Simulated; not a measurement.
Below is a relaxed structure of GdO. The cell was found from a structure generator's guess, not taken from experiment.

Computed with DFT PBE, scalar-relativistic, plane waves, PAW. Cutoff 420 eV, Γ-centred mesh, Gaussian smearing, collinear spin.

```yaml
crystal:
  lattice:
    - [3.02112, 0.00000, 0.00000]
    - [0.00000, 3.02112, 0.00000]
    - [0.00000, 0.00000, 3.02112]
  atoms:
    - { symbol: Gd, position: [0.00000, 0.00000, 0.00000] }
    - { symbol: O, position: [0.50000, 0.50000, 0.50000] }
```

Energies over the elements count from the elements' standard structures at the same level (O₂ as a molecule), with no fitted energy shifts.

(1) Find its symmetry and describe it.

(2) How far does it lie from the elements in energy?

(3) Is it a metal?

(4) Which magnetic moments does it keep?

## Answers

(1) Pm-3m (No. 221), the caesium chloride type. Conventional cell: a = 3.021 Å. Around Gd lie 8 O at 2.62 Å and 6 Gd at 3.02 Å; O has 8 Gd at 2.62 Å and 6 O at 3.02 Å.

(2) −2.17 eV/atom.

(3) Yes, bands cross the Fermi level on the 18×18×18 mesh.

(4) 3.66 μB per atom net, the space between the atoms included; by site: Gd 7.0 μB.

The last run used collinear spin, an 18×18×18 mesh for its 2-atom cell and Gaussian smearing of 0.10 eV. Another magnetic order may lie lower. A structure relaxed within its symmetry needn't be a true minimum. Another cell of GdO relaxed alike, in Fm-3m, lies 0.61 eV/atom lower, so this cell isn't the stable form at this level.

Wall time of the runs with 2 atoms in the input, where recorded: PBE single point, 32 s; PBE cell relaxation (3 runs), 2.4 to 3.1 min each. They ran on one thread of Intel Xeon at 2.5 GHz (Skylake/Cascade Lake). Launch command: `dft run input.yaml --threads 1 --pin off --max-ram 2560MiB --backend cpu --events-out ev --progress --plain --runs-dir out`. The times give a sense of scale, and aren't a controlled comparison. The hosts were shared with other jobs. The program was a development build.
